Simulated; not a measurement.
Na$_{2}$O:
```cif
data_Na2O
_chemical_formula_sum 'Na2 O1'
_space_group_name_H-M_alt 'P 1'
_space_group_IT_number 1
_cell_length_a 3.90507
_cell_length_b 3.90507
_cell_length_c 3.90507
_cell_angle_alpha 60.000
_cell_angle_beta 60.000
_cell_angle_gamma 60.000
loop_
_space_group_symop_operation_xyz
  'x, y, z'
loop_
_atom_site_label
_atom_site_type_symbol
_atom_site_fract_x
_atom_site_fract_y
_atom_site_fract_z
_atom_site_occupancy
Na1 Na 0.25000 0.25000 0.25000 1
Na2 Na 0.75000 0.75000 0.75000 1
O1 O 0.00000 0.00000 0.00000 1
```

Relaxed with PBEsol.

Q: Decompose the optical modes at the zone centre into irreducible representations, and say which are infrared and Raman allowed.

A: Point group m-3m: Γ_opt = T1u + T2g. Infrared: T1u. Raman: T2g.

Q: Assign frequencies (DFPT, the unnamed program at the PBEsol level (PAW); without the LO–TO term).

A: T2g 239, T1u 279 cm⁻¹.

Space group Fm-3m (anti-fluorite). The cell was relaxed with PBEsol under the symmetry of its start; of distortions, only those at the zone centre were tested.

Potentials: the later of the program's two PAW sets.
